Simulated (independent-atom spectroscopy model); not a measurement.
**Electron backscattering and penetration of BaAlSi**

Material: BaAlSi, density 3.805 g/cm³ (from a DFT-relaxed cell). Monte Carlo simulation with 6000 electron tracks, free-atom Dirac elastic cross sections and the Joy-Luo stopping power; no straggling, secondaries or channelling.

Input settings:

```yaml
task: "sem"
elements: ["Ba", "Al", "Si"]
counts: [1, 1, 1]
density: 3.805   # g/cm^3
beam_energy: [20, 25, 30]   # keV
tilt: 30   # deg
```

Beam tilt 30° from the normal.

```
beam (keV)  backscatter coefficient  mean exit energy / beam energy  depth holding 99 % of tracks (nm)  median deposition depth (nm)  radius holding 90 % of exits (nm)
        20                     0.40                            0.74                               2400                           710                               1400
        25                     0.40                            0.73                               3500                          1000                               2000
        30                     0.41                            0.74                               4700                          1400                               2700
```

Run: 3.1 s of CPU time on 1 thread of Intel(R) Xeon(R) Processor @ 2.60GHz (shared host), peak memory 0.87 GiB.
